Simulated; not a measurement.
TiNi3:
```yaml
crystal:
  lattice:
    - [5.03428, 0.00000, 0.00000]
    - [-2.51714, 4.35981, 0.00000]
    - [0.00000, 0.00000, 4.10864]
  atoms:
    - { symbol: Ni, position: [0.83800, 0.67601, 0.25000] }
    - { symbol: Ni, position: [0.16200, 0.83800, 0.75000] }
    - { symbol: Ni, position: [0.32399, 0.16200, 0.25000] }
    - { symbol: Ni, position: [0.16200, 0.32399, 0.75000] }
    - { symbol: Ni, position: [0.83800, 0.16200, 0.25000] }
    - { symbol: Ni, position: [0.67601, 0.83800, 0.75000] }
    - { symbol: Ti, position: [0.33333, 0.66667, 0.25000] }
    - { symbol: Ti, position: [0.66667, 0.33333, 0.75000] }
```

This is the PBEsol-relaxed structure.

Problem. All from plane-wave PAW PBEsol, unless another level is named. Estimate the bulk modulus (Birch–Murnaghan fit).

Solution. 215 GPa.

Problem. Next, the highest zone-centre frequency?

Solution. 292 cm⁻¹.

Space group P6_3/mmc. The start of the workflow was typed in or built on a structure type; the Crystallography Open Database files this formula in space group No. 194, but the cells were not matched. Its standing as an ambient phase is unchecked. Symmetry was held in the PBEsol relaxation; its stability against distortions is not shown here. The workflow began spin-polarised and lost its moments. As this level gives no gap, phonon frequencies hold no LO–TO term and depend on the k-mesh and smearing (Fermi–Dirac, 0.1 eV here).

Potentials: the earlier of the program's two PAW sets. The files were generated under PBE; for other functionals the program regenerates the frozen cores, and for LDA and PBEsol the local potential too.
